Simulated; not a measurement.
Input file for the program:

Input:
```yaml
crystal:
  lattice:
    - [4.2307906479, 0.0, 0.0]
    - [0.0, 4.2307906479, 0.0]
    - [0.0, 0.0, 4.2307906479]
  atoms:
    - { symbol: In, position: [0.0, 0.0, 0.0] }
    - { symbol: Pt, position: [0.0, 0.5, 0.5] }
    - { symbol: Pt, position: [0.5, 0.0, 0.5] }
    - { symbol: Pt, position: [0.5, 0.5, 0.0] }
    - { symbol: N, position: [0.5, 0.5, 0.5] }
kpoints:
  mp_grid: { grid: [10, 10, 10] }
hamiltonian:
  xc: r2scan
  pseudopotentials: { paw: { folder: ./paw }, kind: paw }
scf:
  occupations: { method: gaussian, width: 0.05 }
relax:
  f_tol: 0.002
  max_steps: 60
  cell: { stress_tol: 0.015 }
output: { eigenvalues: true }
```

Output (shortened):

```
Pseudopotential: In, paw, valence charge 13
Pseudopotential: Pt, paw, valence charge 18
Pseudopotential: N, paw, valence charge 5
Functional definition: r2SCAN
Crystal: 5 atoms, lattice volume = 75.729 Å³
Basis set: ecut = 500 eV, 1935 PW (Γ), exchange–correlation on 128×128×128 points (64 copies of the dense FFT grid, shifted against one another)
Bands: 44, of which v1, the nominal top of the filled ones, is band 36 counted from 1 (35 counted from 0)
Symmetry: 48 space group operations
Space group: Pm-3m (ITA 221), of the structure as read, at distance tolerance 4.2e-5 Å
k-points: 56 of 1000
SCF iter   1: F=—  HF=-43610.930341 eV  |F-HF|=—  |Δ(HF+E_count)|=         —  Δρ=7.89e-2  dr2=5.95e0  dr2_τ=3.23e-1  ethr=3.10e-3  ⟨swp⟩=6.0  Hψ=8544  notcnv=0  defer=4
preconditioner: auto → Kerker (q_TF=auto, 2.705 Å⁻¹)
SCF iter   2: F=—  HF=-43609.863300 eV  |F-HF|=—  |Δ(HF+E_count)|=    1.07e0  Δρ=3.46e-2  dr2=9.22e-1  dr2_τ=1.07e-1  ethr=3.10e-3  ⟨swp⟩=2.1  Hψ=3950  notcnv=0  defer=131
SCF iter   3: F=—  HF=-43609.834676 eV  |F-HF|=—  |Δ(HF+E_count)|=   2.86e-2  Δρ=1.20e-2  dr2=1.50e-1  dr2_τ=8.23e-3  ethr=1.28e-3  ⟨swp⟩=2.1  Hψ=2809  notcnv=0  defer=134
SCF iter   4: F=—  HF=-43609.821573 eV  |F-HF|=—  |Δ(HF+E_count)|=   1.31e-2  Δρ=3.11e-3  dr2=1.14e-2  dr2_τ=7.42e-4  ethr=2.09e-4  ⟨swp⟩=2.3  Hψ=4063  notcnv=0  defer=133
SCF iter   5: F=—  HF=-43609.822497 eV  |F-HF|=—  |Δ(HF+E_count)|=   9.24e-4  Δρ=1.71e-3  dr2=1.98e-3  dr2_τ=3.99e-4  ethr=1.59e-5  ⟨swp⟩=2.3  Hψ=4157  notcnv=0  defer=131
SCF iter   6: F=—  HF=-43609.822806 eV  |F-HF|=—  |Δ(HF+E_count)|=   3.09e-4  Δρ=4.39e-4  dr2=1.93e-4  dr2_τ=1.38e-5  ethr=2.75e-6  ⟨swp⟩=2.0  Hψ=3657  notcnv=0  defer=131
SCF iter   7: F=—  HF=-43609.822926 eV  |F-HF|=—  |Δ(HF+E_count)|=   1.20e-4  Δρ=1.48e-4  dr2=1.43e-5  dr2_τ=1.85e-6  ethr=2.67e-7  ⟨swp⟩=2.0  Hψ=3369  notcnv=0  defer=131
SCF iter   8: F=—  HF=-43609.822941 eV  |F-HF|=—  |Δ(HF+E_count)|=   1.54e-5  Δρ=4.19e-5  dr2=1.55e-6  dr2_τ=4.40e-8  ethr=1.99e-8  ⟨swp⟩=2.0  Hψ=3573  notcnv=0  defer=131
SCF iter  10: F=-43609.822943 eV  HF=-43609.822943 eV  |F-HF|=2.90e-9  |Δ(HF+E_count)|=   8.70e-8  Δρ=4.04e-6  dr2=1.45e-8  dr2_τ=3.85e-10  ethr=1.39e-10  ⟨swp⟩=9.7  Hψ=9806  notcnv=0
SCF 1 converged in 10 iterations: F = -43609.822943 eV  dr2 = 1.45e-8
relax step   1: F+E_penalty+E_count = -43609.82294306 eV  Δ(F+E_penalty+E_count) = +0.000e0 eV  max|allowed force component| = 0.0 eV/Å  Δτ_max = 0.0000 Å  P = -0.249 GPa  Ω = 75.729 Å³  (10 SCF iters, dr2 threshold 1.00e-7 eV, accepted)
Crystal: 5 atoms, lattice volume = 75.570 Å³
iter 1 solved again at ethr=1.02e-7 eV; its pass at ethr=3.10e-3 eV (dr2=7.33e-5 eV) is discarded
SCF iter   1: F=—  HF=-43609.822511 eV  |F-HF|=—  |Δ(HF+E_count)|=         —  Δρ=2.48e-4  dr2=7.30e-5  dr2_τ=4.15e-4  ethr=1.02e-7  ⟨swp⟩=2.0  Hψ=10175  notcnv=0
preconditioner: auto → Resta (q_TF=auto, 2.706 Å⁻¹)
SCF iter   2: F=—  HF=-43609.823047 eV  |F-HF|=—  |Δ(HF+E_count)|=   5.36e-4  Δρ=1.33e-4  dr2=9.63e-6  dr2_τ=5.20e-6  ethr=1.01e-7  ⟨swp⟩=2.0  Hψ=4294  notcnv=0
SCF iter   3: F=—  HF=-43609.823047 eV  |F-HF|=—  |Δ(HF+E_count)|=   3.27e-7  Δρ=6.66e-5  dr2=1.99e-6  dr2_τ=2.21e-7  ethr=1.34e-8  ⟨swp⟩=2.4  Hψ=3683  notcnv=0
SCF iter   4: F=—  HF=-43609.823047 eV  |F-HF|=—  |Δ(HF+E_count)|=   2.64e-7  Δρ=1.29e-5  dr2=1.91e-7  dr2_τ=2.41e-8  ethr=2.76e-9  ⟨swp⟩=2.0  Hψ=3812  notcnv=0
SCF iter   5: F=-43609.823047 eV  HF=-43609.823047 eV  |F-HF|=3.33e-8  |Δ(HF+E_count)|=   2.00e-8  Δρ=5.99e-6  dr2=4.75e-8  dr2_τ=2.70e-9  ethr=2.15e-10  ⟨swp⟩=4.0  Hψ=7609  notcnv=0
SCF 2 converged in 5 iterations: F = -43609.823047 eV  dr2 = 4.75e-8
relax step   2: F+E_penalty+E_count = -43609.82304729 eV  Δ(F+E_penalty+E_count) = -1.042e-4 eV  max|allowed force component| = 0.0 eV/Å  Δτ_max = 0.0000 Å  P = +0.173 GPa  Ω = 75.570 Å³  energy of the carried Pulay correction = +6.625e-5 eV  (5 SCF iters, …
Crystal: 5 atoms, lattice volume = 75.635 Å³
iter 1 solved again at ethr=1.56e-8 eV; its pass at ethr=3.10e-3 eV (dr2=1.12e-5 eV) is discarded
SCF iter   1: F=—  HF=-43609.822964 eV  |F-HF|=—  |Δ(HF+E_count)|=         —  Δρ=9.87e-5  dr2=1.13e-5  dr2_τ=7.04e-5  ethr=1.56e-8  ⟨swp⟩=2.0  Hψ=9910  notcnv=0
preconditioner: auto → Resta (q_TF=auto, 2.706 Å⁻¹)
SCF iter   2: F=—  HF=-43609.823055 eV  |F-HF|=—  |Δ(HF+E_count)|=   9.10e-5  Δρ=5.56e-5  dr2=1.73e-6  dr2_τ=8.54e-7  ethr=1.56e-8  ⟨swp⟩=2.0  Hψ=4295  notcnv=0
SCF iter   3: F=—  HF=-43609.823055 eV  |F-HF|=—  |Δ(HF+E_count)|=   1.24e-7  Δρ=2.76e-5  dr2=3.43e-7  dr2_τ=3.84e-8  ethr=2.40e-9  ⟨swp⟩=2.4  Hψ=3676  notcnv=0
SCF iter   4: F=-43609.823055 eV  HF=-43609.823055 eV  |F-HF|=1.30e-8  |Δ(HF+E_count)|=   2.38e-8  Δρ=4.93e-6  dr2=2.73e-8  dr2_τ=3.57e-9  ethr=1.04e-10  ⟨swp⟩=4.0  Hψ=8574  notcnv=0
SCF 3 converged in 4 iterations: F = -43609.823055 eV  dr2 = 2.73e-8
relax step   3: F+E_penalty+E_count = -43609.82305526 eV  Δ(F+E_penalty+E_count) = -7.975e-6 eV  max|allowed force component| = 0.0 eV/Å  Δτ_max = 0.0000 Å  P = -0.001 GPa  Ω = 75.635 Å³  energy of the carried Pulay correction = +3.907e-5 eV  (4 SCF iters, …
Crystal: 5 atoms, lattice volume = 75.635 Å³
iter 1 solved again at ethr=4.84e-8 eV; its pass at ethr=3.10e-3 eV (dr2=3.49e-5 eV) is discarded
SCF iter   1: F=—  HF=-43609.823002 eV  |F-HF|=—  |Δ(HF+E_count)|=         —  Δρ=6.35e-6  dr2=2.70e-8  dr2_τ=1.76e-8  ethr=4.84e-8  ⟨swp⟩=3.7  Hψ=15206  notcnv=0
preconditioner: auto → Resta (q_TF=auto, 2.706 Å⁻¹)
SCF iter   2: F=—  HF=-43609.823005 eV  |F-HF|=—  |Δ(HF+E_count)|=   2.63e-6  Δρ=3.36e-6  dr2=7.37e-9  dr2_τ=7.50e-10  ethr=3.75e-11  ⟨swp⟩=2.6  Hψ=4536  notcnv=0
SCF iter   3: F=—  HF=-43609.823005 eV  |F-HF|=—  |Δ(HF+E_count)|=   1.70e-9  Δρ=1.16e-6  dr2=9.22e-10  dr2_τ=2.59e-10  ethr=1.02e-11  ⟨swp⟩=2.6  Hψ=3632  notcnv=0
SCF iter   4: F=—  HF=-43609.823005 eV  |F-HF|=—  |Δ(HF+E_count)|=  2.47e-10  Δρ=3.41e-7  dr2=1.12e-10  dr2_τ=2.55e-11  ethr=1.28e-12  ⟨swp⟩=2.0  Hψ=3777  notcnv=0
SCF iter   5: F=—  HF=-43609.823005 eV  |F-HF|=—  |Δ(HF+E_count)|=  2.18e-11  Δρ=1.35e-7  dr2=9.21e-12  dr2_τ=1.78e-12  ethr=1.00e-12  ⟨swp⟩=1.0  Hψ=2464  notcnv=0
SCF iter   6: F=-43609.823005 eV  HF=-43609.823005 eV  |F-HF|=0.00e0  |Δ(HF+E_count)|=  1.46e-11  Δρ=3.61e-8  dr2=8.37e-13  dr2_τ=1.12e-13  ethr=1.00e-12  ⟨swp⟩=5.0  Hψ=9561  notcnv=0
SCF 4 converged in 6 iterations: F = -43609.823005 eV  dr2 = 8.37e-13
relax step   4: F+E_penalty+E_count = -43609.82300505 eV  Δ(F+E_penalty+E_count) = +5.021e-5 eV  max|allowed force component| = 0.0 eV/Å  Δτ_max = 0.0000 Å  P = -0.001 GPa  Ω = 75.635 Å³  stress off target by 7.27e-4 GPa  SCF on the basis re-selected at this …
basis re-selected at this cell: Δ(F+E_penalty+E_count) = +5.021e-5 eV, ΔP =  0.000 GPa vs the last step
the relaxation is at rest under the 48 symmetry operations that the run kept from its start: a minimum is not shown …
SCF converged after 6 iterations
Stability not checked: this state was not tested for a lower state beside it, because too few of the mixer's solves of this state at the end of the SCF gave a …
Free energy (F): -43609.823005 eV
Harris-Foulkes:  -43609.823005 eV  (|F-HF|=0.00e0)
Internal energy: -43609.820856 eV  (E = F + TS)
E sigma→0 (E₀):  -43609.821930 eV
Entropy (-TS):   -0.002149 eV (-0.430 meV/atom)
Fermi energy:    18.802581 eV
--- Per-component energies (eV) ---
  E_band       = -568.920552
  E_kinetic    = 2146.685731
  E_local      = -6158.065670  (includes V_loc(G=0)·N_el)
  E_nonlocal   = 982.166583
  E_hartree    = 2384.478398
  E_xc         = -849.349504
  E_vxc        = -1074.432535  (∫ρ·V_xc dr)
  E_paw        = -32897.729862  (= ΣΔE_a)
  E_vpaw       = -1304.597940  (= ΣTr[D̂ρ^β])
  E_aug_tail   = 0.002079  (compensation charges beyond the density's cutoff)
  E_vtau       = 70.364396  (kinetic-family band-sum trace: ∫τ·v_τ [+ j·A + Jᵃ·Aᵃ] dr)
  E_ewald      = -9218.249745
  E_core_change = 0.241134  (= ΣΔE_core)
  E_smearing   = -0.002149  (= −TS)
  E_closure    = 0.000000  (closes the sum)
  Σ components = -43609.823005   (vs F -43609.823005, Δ=0.00e0)
  [band-id]    e_kinetic+e_local+e_nonlocal+2·e_hartree+e_vxc+e_vpaw+e_augmentation_tail+e_vtau = -568.920559   (vs E_band -568.920552, Δ=-7.74e-6)
--- Forces (eV/Å), atoms counted from 1 ---
  atom   1  In     0.00000000     0.00000000     0.00000000
  atom   2  Pt     0.00000000     0.00000000     0.00000000
  atom   3  Pt     0.00000000     0.00000000     0.00000000
  atom   4  Pt     0.00000000     0.00000000     0.00000000
  atom   5  N      0.00000000     0.00000000     0.00000000
  max |Σ_I F_I| component: 0.0 eV/Å
--- Stress (GPa, compression-positive) ---
       -0.000727       0.000000       0.000000
        0.000000      -0.000727       0.000000
        0.000000       0.000000      -0.000727
  P = ⅓ Tr σ = -0.0007 GPa (-0.007 kbar)
--- Band table (eV; the first three rows and the last of 56) ---
  k-point 0: bands = ["-81.8230", "-81.8105", "-81.8105", "-35.7462", "-35.7462", "-35.7462", "-35.2770", "-35.2770", "-35.2770", "-35.2689", "-35.2689", "-35.2689", "0.0879", "3.0173", "3.0173", "3.0395", "3.0395", "3.0395", "9.1309", "13.2495", "13.2495", …
  k-point 1: bands = ["-81.8227", "-81.8108", "-81.8105", "-35.7456", "-35.7456", "-35.7452", "-35.2783", "-35.2771", "-35.2771", "-35.2694", "-35.2694", "-35.2690", "0.1381", "3.0200", "3.0238", "3.0401", "3.0415", "3.0415", "9.2157", "12.9749", "13.0504", …
  k-point 2: bands = ["-81.8219", "-81.8115", "-81.8105", "-35.7440", "-35.7440", "-35.7427", "-35.2819", "-35.2775", "-35.2775", "-35.2706", "-35.2706", "-35.2693", "0.2747", "3.0269", "3.0409", "3.0417", "3.0469", "3.0469", "9.4521", "12.0430", "12.7905", …
  k-point 55: bands = ["-81.8146", "-81.8146", "-81.8146", "-35.8796", "-35.6628", "-35.6628", "-35.3436", "-35.3436", "-35.3436", "-35.2168", "-35.2168", "-35.2168", "1.9681", "3.0025", "3.0025", "3.0025", "3.1144", "3.1144", "9.3135", "9.3135", "9.3135", …
--- Relaxed structure (3 steps of the walk, 3 accepted, 1 SCFs on fresh bases) ---
  F+E_penalty+E_count = -43609.82300505 eV   max|allowed force component| = 0.0 eV/Å   (the final SCF, on the basis selected at the relaxed cell)
  cell:  # Å, volume = 75.6355 Å³
    - [4.229040108413164, 0.0, 0.0]
    - [0.0, 4.229040108413164, 0.0]
    - [0.0, 0.0, 4.229040108413164]
  atoms:
    - { symbol: In, position: [0.0, 0.0, 0.0] }
    - { symbol: Pt, position: [0.0, 0.49999999999999994, 0.49999999999999994] }
    - { symbol: Pt, position: [0.49999999999999994, 0.0, 0.49999999999999994] }
    - { symbol: Pt, position: [0.49999999999999994, 0.49999999999999994, 0.0] }
    - { symbol: N, position: [0.49999999999999994, 0.49999999999999994, 0.49999999999999994] }
```

Cost: around 2.4 core-minutes (rough) on shared cores.

The start of the workflow was typed in or built on a structure type; neither database checked (COD, Materials Project) lists it. Whether it is the stable phase at ambient conditions was not checked. The r²SCAN relaxation kept the symmetry of its start; whether a distortion lowers the energy is not shown. The run is not spin-polarised. Its formation energy is positive at this level, so the cell may be metastable or incomplete. Scalar-relativistic: spin–orbit coupling is off unless named, which matters more the heavier the elements.

Potentials: the earlier of the program's two PAW sets. The files were generated under PBE; for other functionals the program regenerates the frozen cores, and for LDA and PBEsol the local potential too.

The program is a plane-wave DFT code.
